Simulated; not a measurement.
Co2SiB2 in space group Cmmm (No. 65; Si on 2a, Co on 4j, B on 4i), plane-wave PAW r²SCAN, all energies at zero smearing, with the estimated change up to a 700 eV cutoff added, with one set of potentials and settings (totals compare only within such a set). Cell of 5 atoms (1 Si, 2 Co, 2 B): -11215.628 eV.

| element | reference phase | E (eV/atom) |
|---|---|---|
| Si | Fd-3m, 2 atoms in the cell | -639.0667 |
| Co | Fm-3m, 1 atoms in the cell, spin-polarised | -5131.5584 |
| B | R-3m, 12 atoms in the cell | -156.5544 |

Formation energy per atom, worked out: (-11215.628 − 1×(-639.0667) − 2×(-5131.5584) − 2×(-156.5544))/5 = -0.067 eV/atom (-6 kJ per mol of atoms), at 0 K, without zero-point energy or fitted corrections.

The start of the workflow was typed in or built on a structure type; neither database checked (COD, Materials Project) lists it. Whether it is the stable phase at ambient conditions was not checked. The cell was relaxed with r²SCAN under the symmetry of its start; its stability against distortions is not shown here. The workflow began spin-polarised and lost its moments. The references are the lowest solids computed at this level, not always the standard phases.

Potentials: the later of the program's two PAW sets.
